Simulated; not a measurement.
Input:

ScOF:
```
CELL_PARAMETERS angstrom
      5.16806     0.00000     0.00000
      0.00000     5.14614     0.00000
     -0.89303     0.00000     5.15962
ATOMIC_POSITIONS crystal
  Sc 0.69184 0.47251 0.28767
  Sc 0.30816 0.52749 0.71233
  Sc 0.30816 0.97251 0.21233
  Sc 0.69184 0.02749 0.78767
  O  0.54415 0.74621 0.01233
  O  0.45585 0.25379 0.98767
  O  0.45585 0.24621 0.48767
  O  0.54415 0.75379 0.51233
  F  0.94243 0.32733 0.65942
  F  0.05757 0.67267 0.34058
  F  0.05757 0.82733 0.84058
  F  0.94243 0.17267 0.15942
```

This is the r²SCAN-relaxed structure. Tensor components refer to the Cartesian frame of this cell.

Problem. All from r²SCAN in a plane-wave PAW code, unless another level is named. Estimate the Bader charges.

Solution. Sc +2.15, O -1.34, F -0.81 e.

Problem. Next, the electronic dielectric constant ε∞ (DFPT)?

Solution. 3.10 (xx), 3.76 (yy), 3.67 (zz).

Problem. What about the static dielectric constant ε0 (ions relaxed, cell fixed)?

Solution. 8.61 (xx), 14.5 (yy), 13.7 (zz).

Space group P2_1/c. The workflow started from a Materials Project entry (that database holds measured and hypothetical structures alike); the Crystallography Open Database copy checked does not list it. Its standing as an ambient phase is unchecked. Symmetry was held in the r²SCAN relaxation; of distortions, only those at the zone centre were tested. The run is not spin-polarised.

Potentials: the later of the program's two PAW sets.
